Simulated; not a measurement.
## Data sheet: SnGe (DFT)

SnGe:
```cif
data_GeSn
_chemical_formula_sum 'Sn1 Ge1'
_space_group_name_H-M_alt 'P 1'
_space_group_IT_number 1
_cell_length_a 3.53233
_cell_length_b 3.53233
_cell_length_c 3.53233
_cell_angle_alpha 90.000
_cell_angle_beta 90.000
_cell_angle_gamma 90.000
loop_
_space_group_symop_operation_xyz
  'x, y, z'
loop_
_atom_site_label
_atom_site_type_symbol
_atom_site_fract_x
_atom_site_fract_y
_atom_site_fract_z
_atom_site_occupancy
Sn1 Sn 0.00000 0.00000 0.00000 1
Ge1 Ge 0.50000 0.50000 0.50000 1
```

Space group Pm-3m (No. 221), CsCl type; conventional cell a = b = c = 3.5323 Å, α = β = γ = 90.00°.

Method: plane-wave PAW PBEsol. Geometry: relaxed at this level of theory. Other levels are named where they apply.

Cell and energy:

```json
{
 "volume_per_atom": "22.04 Å³",
 "density": "7.21 g/cm³",
 "Formation energy from the elements (no fitted shifts)": "0.17 eV/atom"
}
```

Electronic structure:

```json
{
 "electronic_character": "metallic (no gap)",
 "Density of states at the Fermi level": "0.54 states/eV per atom (mean over ±0.08 eV)",
 "Gap with spin–orbit coupling": "none (metallic)"
}
```

Mechanics:

```json
{
  "Bulk modulus (Birch–Murnaghan fit)": "65.7 GPa",
  "Pressure derivative B′": "4.7",
  "Elastic constants (relaxed ions, GPa)": "C11 = 55.4, C12 = 70.2, C44 = 22.9",
  "mechanical_stability": "unstable (C has a negative eigenvalue)"
}
```

Phonons:

```json
{
  "highest_zone_centre_frequency": "99 cm⁻¹",
  "zone_centre_stability": "no imaginary mode at Γ"
}
```

A made-up cell: these elements were put on the sites of a structure type; neither database checked (COD, Materials Project) lists it. Its standing as an ambient phase is unchecked. The cell was relaxed with PBEsol under the symmetry of its start. As this level gives no gap, shear constants depend on the k-mesh and smearing (Fermi–Dirac, 0.1 eV here). As this level gives no gap, phonon frequencies hold no LO–TO term and depend on the k-mesh and smearing (Fermi–Dirac, 0.1 eV here). The references are the lowest solids computed at this level, not always the standard phases. Spin–orbit coupling is left out wherever it is not named.

Potentials: the earlier of the program's two PAW sets. The files were generated under PBE; for other functionals the program regenerates the frozen cores, and for LDA and PBEsol the local potential too.
